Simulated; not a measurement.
CaC$_{2}$ in space group C2/m (No. 12; Ca on 4i, C on 4i, C on 4i) under volume change, DFT-r²SCAN with PAW potentials, shape and atoms relaxed at each volume.

```tsv
V (Å³/atom)	E − E(relaxed) (meV/atom)	P (GPa)	gap on the k-mesh (eV)
14.700	28.3	6.76	2.32
15.185	11.9	4.15	2.43
15.670	2.8	1.91	2.53
16.154	0.0	0.00	2.61
16.639	2.6	-1.64	2.70
17.123	9.7	-3.04	2.77
17.608	20.7	-4.23	2.84
```

Question: What does a third-order Birch–Murnaghan fit give for V₀, B₀ and B′?

Answer: V₀ = 16.15 Å³/atom, B₀ = 58.9 GPa, B′ = 4.2.

Question: How does the gap respond to pressure near equilibrium?

Answer: dE_g/d ln V ≈ 2.9 eV, so dE_g/dP = −(dE_g/d ln V)/B₀ ≈ -49 meV/GPa (for the gap sampled on this mesh).

The first step of the workflow began from a Materials Project structure, measured or hypothetical; the Crystallography Open Database copy checked does not list it. COD files the formula under space group No. 2. Whether it is the stable phase at ambient conditions was not checked. The r²SCAN relaxation kept the symmetry of its start; whether a distortion lowers the energy is not shown.

Potentials: the later of the program's two PAW sets.
